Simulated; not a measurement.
The cell whose phonons are given is a generated cell of La: the first start was made by placing the elements on the sites of a structure type, and the end was not matched to a known phase here, so it may be hypothetical. Known forms of La include space group No. 194.

Phonons of a relaxed structure of La by density-functional perturbation theory (low response-accuracy setting, no LO–TO term) at Γ and zone-boundary points with q components 0 or ½ of the primitive reciprocal vectors. All values below come from r2SCAN (plane waves to 500 eV, PAW, scalar-relativistic). Γ-centred k-mesh 16×16×16, Fermi–Dirac smearing 0.05 eV. The values are rounded to 5 cm⁻¹; in metals and narrow-gap cells they move by 10 % and more with mesh and smearing.

```yaml
crystal:
  lattice:
    - [-2.22096, 2.22096, 1.88907]
    - [2.22096, -2.22096, 1.88907]
    - [2.22096, 2.22096, -1.88907]
  atoms:
    - { symbol: La, position: [0.00000, 0.00000, 0.00000] }
```

Space group I4/mmm (No. 139), AFLOW prototype A_tI2_139_a (A_a).

**Question.** Is this structure dynamically stable at those wavevectors?

**Answer.** It is dynamically unstable: imaginary modes at N (½, 0, 0) (40i cm⁻¹), X (½, ½, 0) (55i cm⁻¹).

**Question.** Give the phonon wavenumbers.

**Answer.** 
```
q            wavenumbers (cm⁻¹; i marks imaginary)
-----------  -------------------------------------
Γ                                           0 (×3)
N (½, 0, 0)                           40i, 20i, 50
X (½, ½, 0)                           55i, 45i, 45
M (½, ½, ½)                            30, 65 (×2)
```

**Question.** The atoms are displaced along the most unstable mode at X (½, ½, 0) (largest move 0.15 Å) and cell and atoms are relaxed. What results?

**Answer.** The pattern moves La by 1.00 (largest amplitude of each element, relative to the largest of all) and lowers the symmetry to Cmcm (No. 63) in a cell of 2 atoms. On relaxation it does not go back: it reaches Cmcm (No. 63), AFLOW prototype A_oC4_63_c (A20), 0.02 eV/atom below the parent; volume -1.4 %.

Space group Cmcm (No. 63); a = 6.284 Å, b = 3.798 Å, c = 6.156 Å, α = β = γ = 90.00°

```
atom  site  symmetry       x       y       z
----  ----  --------  ------  ------  ------
La      4c       m2m  0.0000  0.6892  0.2500
```
(The calculation used a cell of 2 atoms; values per cell refer to that cell.)

No spin polarisation in the result.
